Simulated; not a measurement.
Data:

ZnSiP2:
```
CELL_PARAMETERS angstrom
     -2.67654     2.67654     5.22284
      2.67654    -2.67654     5.22284
      2.67654     2.67654    -5.22284
ATOMIC_POSITIONS crystal
  Zn 0.75000 0.25000 0.50000
  Zn 0.00000 0.00000 0.00000
  Si 0.25000 0.75000 0.50000
  Si 0.50000 0.50000 0.00000
  P  0.13954 0.12500 0.51454
  P  0.61046 0.62500 0.48546
  P  0.37500 0.86046 0.98546
  P  0.87500 0.38954 0.01454
```

This is the PBEsol-relaxed structure.

**Question.** All from the unnamed program at the PBEsol level (PAW), unless another level is named. Predict the hole effective mass.

**Answer.** 0.16, 0.37, 0.37 mₑ (principal values).

**Question.** Next, the band gap?

**Answer.** 1.16 eV (direct).

**Question.** What about the weight of the valence-edge state by species (Voronoi cells)?

**Answer.** P 73 %, Si 14 %, Zn 13 %.

**Question.** Predict the valence-band maximum.

**Answer.** at Γ.

Space group I-42d (chalcopyrite). The PBEsol relaxation kept the symmetry of its start.

Potentials: the later of the program's two PAW sets.
